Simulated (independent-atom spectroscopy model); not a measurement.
## X-ray reflectivity of MgO / SiC / Si

Calculated: specular X-ray reflectivity by Parratt recursion with Névot-Croce roughness and Henke factors; no beam divergence or background; θ is the grazing angle of incidence, not 2θ. Photon energy 6930.3 eV; layers from the top.

| layer | density (g/cm³) | thickness (nm) | roughness of its top (nm) |
| --- | --- | --- | --- |
| MgO | 3.33 | 37.2 | 0.33 |
| SiC | 3 | 2.12 | 0.17 |
| Si | 2.33 | substrate | 0.5 |

(θ (°), log₁₀ R): (0.080, 0.00), (0.110, 0.00), (0.140, -0.01), (0.170, -0.01), (0.200, -0.01), (0.230, -0.01), (0.260, -0.02), (0.290, -0.04), (0.320, -0.33), (0.350, -0.83), (0.380, -1.02), (0.410, -1.69), (0.440, -1.38), (0.470, -1.60), (0.500, -2.14), (0.530, -1.95), (0.560, -1.91), (0.590, -2.26), (0.620, -2.53), (0.650, -2.32), (0.680, -2.35), (0.710, -2.68), (0.740, -2.84), (0.770, -2.67), (0.800, -2.70), (0.830, -2.97), (0.860, -3.11), (0.890, -2.98), (0.920, -3.00), (0.950, -3.21), (0.980, -3.35), (1.010, -3.26), (1.040, -3.26), (1.070, -3.42), (1.100, -3.55), (1.130, -3.50), (1.160, -3.50), (1.190, -3.63), (1.220, -3.73), (1.250, -3.70)

The reflectivity stays below one half from 0.32° on. Away from its ends the grid shows 8 minima deeper than 0.02 in log₁₀ R, and log₁₀ R is -3.7 at 1.25°.
